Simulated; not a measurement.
The relaxed structure here is a generated cell of W2C: the first start was made by placing the elements on the sites of a structure type, and the end was not matched to a known phase here, so it may be hypothetical.

The end point of a relaxation of W₂C. Space group Pnma (No. 62). These are PBEsol (plane waves to 420 eV, PAW, scalar-relativistic) values and carry that method's errors.

```xyz
12
Lattice="5.3886 0.0000 0.0000 0.0000 2.7819 0.0000 0.0000 0.0000 10.0234" Properties=species:S:1:pos:R:3 pbc="T T T"
W      3.3002     0.6955     1.0283
W      4.7827     2.0864     6.0400
W      0.6059     0.6955     3.9834
W      2.0884     2.0864     8.9950
W      0.5498     2.0864     1.3761
W      2.1445     0.6955     6.3878
W      3.2440     2.0864     3.6356
W      4.8388     0.6955     8.6472
C      1.9189     0.6955     2.4801
C      0.7754     2.0864     7.4918
C      4.6132     0.6955     2.5316
C      3.4697     2.0864     7.5433
```

Volume per atom: 12.52 Å³
Band gap: no gap (metallic)
Density of states at the Fermi level: about 0.69 states/eV/atom (0.05 eV Fermi–Dirac broadening, 7×13×4 k-mesh)
Shortest distances: C–W 2.00 Å; C–C 2.69 Å; W–W 2.76 Å
k-mesh: 7×13×4

Band energies at high-symmetry points (eV from the Fermi level; labels of this space group; no spin-orbit coupling), from −5 eV up to 1.9 eV:

```json
[
 {"point": "Γ", "energies": "-4.89 -4.40 -4.14 -4.04 -3.45 -3.09 -3.06 -3.04 -3.04 -2.91 -2.86 -2.71 -2.63 -2.62 -2.28 -2.21 -2.16 -1.35 -1.11 -1.04 -0.85 0.06 0.10 0.25 0.42 0.87 1.37"},
 {"point": "X", "energies": "-4.45 -4.45 -3.93 -3.93 -3.58 -3.58 -3.42 -3.42 -2.81 -2.81 -2.69 -2.69 -2.61 -2.61 -1.74 -1.74 -1.50 -1.50 -1.19 -1.19 0.19 0.19 1.04 1.04 1.12 1.12 1.53 1.53 1.64 1.64"},
 {"point": "S", "energies": "-3.97 -3.97 -3.97 -3.97 -2.37 -2.37 -2.37 -2.37 -1.38 -1.38 -1.38 -1.38 0.36 0.36 0.36 0.36 1.82 1.82 1.82 1.82"},
 {"point": "Y", "energies": "-4.24 -4.24 -4.06 -4.06 -3.51 -3.51 -3.28 -3.28 -2.98 -2.98 -2.22 -2.22 -1.39 -1.39 -1.19 -1.19 0.41 0.41 0.75 0.75 1.10 1.10"},
 {"point": "Z", "energies": "-4.07 -4.07 -3.85 -3.85 -3.19 -3.19 -3.05 -3.05 -2.83 -2.83 -2.69 -2.69 -2.42 -2.42 -2.23 -2.23 -1.26 -1.26 -0.99 -0.99 -0.17 -0.17 0.95 0.95 1.11 1.11"},
 {"point": "U", "energies": "-4.47 -4.47 -4.02 -4.02 -3.52 -3.52 -3.02 -3.02 -2.91 -2.91 -2.76 -2.76 -2.74 -2.74 -1.90 -1.90 -1.38 -1.38 -1.15 -1.15 0.40 0.40 0.63 0.63 1.08 1.08 1.59 1.59"},
 {"point": "R", "energies": "-3.81 -3.81 -3.81 -3.81 -2.51 -2.51 -2.51 -2.51 -1.02 -1.02 -1.02 -1.02 -0.22 -0.22 -0.22 -0.22 1.84 1.84 1.84 1.84"},
 {"point": "T", "energies": "-4.67 -4.67 -4.06 -4.06 -3.69 -3.69 -3.13 -3.13 -2.67 -2.67 -2.40 -2.40 -0.93 -0.93 -0.84 -0.84 -0.10 -0.10 0.82 0.82 1.03 1.03 1.81 1.81"}
]
```

No spin polarisation in the result.

The run could not lose the symmetry of its start, so the end can be a saddle point.
